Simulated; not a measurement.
Consider the following.

LiF:
```yaml
crystal:
  lattice:
    - [0.00000, 1.99512, 1.99512]
    - [1.99512, 0.00000, 1.99512]
    - [1.99512, 1.99512, 0.00000]
  atoms:
    - { symbol: Li, position: [0.00000, 0.00000, 0.00000] }
    - { symbol: F, position: [0.50000, 0.50000, 0.50000] }
```

This is the r²SCAN-relaxed structure.

Question: All from plane-wave PAW r²SCAN, unless another level is named. Give the Bader charges.

Answer: Li +0.91, F -0.91 e.

Space group Fm-3m (rock salt). The r²SCAN relaxation kept the symmetry of its start.

Potentials: the later of the program's two PAW sets.
